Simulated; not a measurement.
TiAl (L1₀ or tetragonal B2, P4/mmm), a = 2.7945 Å, b = 2.7945 Å, c = 4.0389 Å, α = 90.00°, β = 90.00°, γ = 90.00°.

Relaxed with PBEsol.

Q: Which orbitals make up the states near the Fermi level in plane-wave PAW PBEsol?

A: Within 0.5 eV of the Fermi level: Ti 3d 80 %, Al 3p 13 %. Projections are on Löwdin-orthogonalised atomic valence shells; empty p or d shells of many metals are not among them.

Q: Tabulate the density of states.

A: States/eV per cell of 2 atoms, in 0.25 eV bins, energy from the Fermi level.

```csv
E (eV),total,Ti 3d,Al 3p,Al 3s
-7.85,0.29,0.01,0.07,0.13
-7.60,0.36,0.01,0.09,0.17
-7.35,0.37,0.02,0.11,0.17
-7.10,0.38,0.02,0.13,0.16
-6.85,0.38,0.03,0.14,0.15
-6.60,0.39,0.03,0.15,0.15
-6.35,0.39,0.04,0.15,0.15
-6.10,0.40,0.05,0.16,0.15
-5.85,0.41,0.06,0.16,0.15
-5.60,0.42,0.07,0.16,0.15
-5.35,0.45,0.08,0.16,0.16
-5.10,0.54,0.12,0.18,0.20
-4.85,0.59,0.13,0.18,0.21
-4.60,0.51,0.11,0.18,0.16
-4.35,0.47,0.10,0.18,0.13
-4.10,0.49,0.11,0.20,0.11
-3.85,0.53,0.13,0.23,0.10
-3.60,0.60,0.16,0.26,0.10
-3.35,0.69,0.21,0.30,0.10
-3.10,0.72,0.20,0.35,0.08
-2.85,0.85,0.23,0.45,0.07
-2.60,1.01,0.31,0.51,0.07
-2.35,1.41,0.60,0.63,0.06
-2.10,1.37,0.67,0.56,0.05
-1.85,1.51,0.73,0.63,0.05
-1.60,2.42,1.19,1.03,0.07
-1.35,1.45,0.78,0.54,0.04
-1.10,0.91,0.54,0.30,0.03
-0.85,1.14,0.79,0.28,0.03
-0.60,1.75,1.38,0.28,0.02
-0.35,2.14,1.70,0.31,0.01
-0.10,2.10,1.67,0.29,0.01
0.15,1.54,1.24,0.18,0.01
0.40,1.34,1.08,0.13,0.01
0.65,1.14,0.92,0.09,0.01
0.90,1.46,1.21,0.12,0.01
1.15,1.89,1.57,0.16,0.01
1.40,2.27,1.90,0.17,0.02
1.65,2.29,1.93,0.19,0.03
1.90,3.31,2.88,0.24,0.03
2.15,3.08,2.68,0.23,0.03
2.40,2.35,1.98,0.18,0.06
2.65,1.41,1.10,0.15,0.05
2.90,1.04,0.78,0.13,0.03
3.15,1.05,0.75,0.15,0.05
3.40,0.80,0.50,0.15,0.06
3.65,1.07,0.54,0.28,0.12
3.90,1.50,0.83,0.36,0.18
4.15,1.93,1.07,0.33,0.39
4.40,1.62,0.73,0.33,0.39
4.65,1.02,0.36,0.28,0.23
```

The PBEsol relaxation kept the symmetry of its start. The run is not spin-polarised. Axis ratios of metals converge slowly with the k-mesh, so a and c are less sure than the volume.

Potentials: the earlier of the program's two PAW sets. The files were generated under PBE; for other functionals the program regenerates the frozen cores, and for LDA and PBEsol the local potential too.
